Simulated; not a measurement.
According to the unnamed program at the r²SCAN+D4 level (PAW), SiS$_{2}$ in the orthorhombic phase (Ibam; S on 8j, Si on 4a) relaxes to a = 5.542 Å, b = 9.648 Å, c = 5.523 Å. S has 2 nearest neighbours from 2.13 Å (bent); Si has 4 nearest neighbours from 2.13 Å (tetrahedral). Its formation energy from the elements is -0.75 eV/atom, with no fitted shifts.

It is gapped at this level: 3.16 eV (indirect). Electrons at the band edge weigh 0.71, 0.98, 0.98 mₑ (principal values). The hole mass is 1.1, 1.3, 4.0 mₑ (principal values).

An equation-of-state fit gives a bulk modulus of 11.1 GPa. Bader charges are S -1.36, Si +2.72 e.

The cell was relaxed with r²SCAN+D4 under the symmetry of its start. The references are the lowest solids computed at this level, not always the standard phases.

Potentials: the later of the program's two PAW sets.
